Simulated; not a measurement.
## TiTe: reading a single point

```
Ti Te
1.0
     0.00000    3.32379    3.32379
     3.32379    0.00000    3.32379
     3.32379    3.32379    0.00000
Ti Te
1 1
Direct
  0.00000 0.00000 0.00000
  0.25000 0.25000 0.25000
```

Method: r2SCAN, collinear spin; PAW, plane waves to 500 eV, 6×6×6 Γ-centred mesh, fermi-dirac occupations (width 0.1 eV), atoms fixed.

Magnetic state (reached from a saved solution, and it need not be the lowest): Ti1 up.

Problem. How is the charge shared?

Solution. Bader charges in e: Ti +1.26, Te -1.26. In the mean Ti gives up most and Te takes most.

Problem. Give the spin moments.

Solution. Ti1 +1.87 μB of spin moment in Bader basins; net size 2.00 μB a cell.

Problem. Metal or insulator?

Solution. Counting bands on this mesh leaves a gap of 0.28 eV, but it is narrow, so a finer mesh and a narrower smearing would have to settle it.

Problem. Is the cell too large or too small?

Solution. The pressure is -2.7 GPa (compression positive), so with the atoms held at these fractions the cell would first shrink.

Problem. Is it stable against the elements?

Solution. -0.41 eV an atom against the elements' usual phases (free molecules for gases, crystals otherwise, with no correction for O₂ or N₂), so it is bound against them; other compounds may still compete. Relaxing would lower it.

Origin: a known structure type with other elements, at an estimated volume, so it need not be a known compound. Caveats: the gap is not wide against the smearing.

The run behind this (2 atoms in its input) took 51 s of wall time on one thread (processor not recorded). The program was a development build.
